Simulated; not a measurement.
With r²SCAN (plane waves, PAW), SiS2 in the orthorhombic phase (Ibam; Si on 4a, S on 8j) relaxes to a = 5.800 Å, b = 9.906 Å, c = 5.545 Å. Si has 4 nearest neighbours from 2.13 Å (tetrahedral); S has 2 nearest neighbours from 2.13 Å (bent). Its formation energy from the elements is -0.76 eV/atom, with no fitted shifts.

It is gapped at this level: 3.30 eV (indirect).

The r²SCAN relaxation kept the symmetry of its start. A crystal of weakly bound chains computed without a dispersion correction: the cell and the soft elastic constants depend strongly on that. The references are the lowest solids computed at this level, not always the standard phases.

Potentials: the later of the program's two PAW sets.
